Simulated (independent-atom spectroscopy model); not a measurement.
**Angle-resolved photoemission from 3.2 nm La₂O₃ on MgO**

Model calculation of the angle-resolved photoelectron peak ratio of a uniform film on a substrate, with effective attenuation lengths from TPP-2M inelastic mean free paths (nominal band gaps) corrected for elastic scattering by the single-scattering albedo, Dirac-Hartree-Slater cross sections, magic-angle geometry in the dipole approximation. Angles are from the surface normal. Film La₂O₃ (5.82 g/cm³) on MgO (3.58 g/cm³), photon energy 9251.7 eV, peaks La 2p3/2 (film) and Mg 1s (substrate).

Attenuation lengths: 5.07 nm for the film peak in the film, 9.80 nm for the substrate peak in the film and 12.8 nm in the substrate.

The ratio is R = R∞·[1 − exp(−d/(L_f cos θ))]/exp(−d/(L_s cos θ)), with L_f and L_s the first two lengths and R∞ = 3.395 the ratio of the bulk signals, which holds the third.

| emission angle (°) | film/substrate ratio |
| --- | --- |
| 0 | 2.20 |
| 10 | 2.24 |
| 20 | 2.35 |
| 30 | 2.56 |
| 40 | 2.92 |
| 45 | 3.18 |
| 50 | 3.53 |
| 55 | 4.00 |
